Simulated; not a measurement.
BaSrTi$_{2}$O$_{6}$ in space group Fm-3m (No. 225; Sr on 4a, Ti on 8c, O on 24d, Ba on 4b) at seven volumes, r²SCAN (plane waves, PAW), scaled uniformly. One row is withheld.

```
V (Å³/atom)  P (GPa)  gap on the k-mesh (eV)
-----------  -------  ----------------------
11.237         21.45                    2.43
11.608         13.11                    2.36
11.978          6.02                    2.29
12.349          0.00                    2.21
12.719         -5.12                    2.14
13.090         -9.47                    2.07
13.460             ?                       ?
```

Problem. Fit the shown pressures and predict the withheld one.

Solution. P = (3/2)B₀(x^(7/2) − x^(5/2))[1 + (3/4)(B′ − 4)(x − 1)] with x = (V₀/V)^(2/3). Least squares on the six rows gives V₀ = 12.349 Å³/atom, B₀ = 185 GPa, B′ = 4.39. At V = 13.460, x = 0.9442 and P = -13.20 GPa. The run itself gave -13.16 GPa.

Problem. Do the same for the gap.

Solution. A parabola in y = ln(V/V₀) gives E_g = 2.21 + (-2.4)y + (-1)y² eV; at y = 0.0861 that is 2.00 eV. The run gave 2.00 eV.

The start of the workflow was typed in or built on a structure type; neither database checked (COD, Materials Project) lists it. Its standing as an ambient phase is unchecked. The cell was relaxed with r²SCAN under the symmetry of its start; whether a distortion lowers the energy is not shown. The workflow began spin-polarised and lost its moments. Spin–orbit coupling is left out wherever it is not named.

Potentials: the later of the program's two PAW sets.
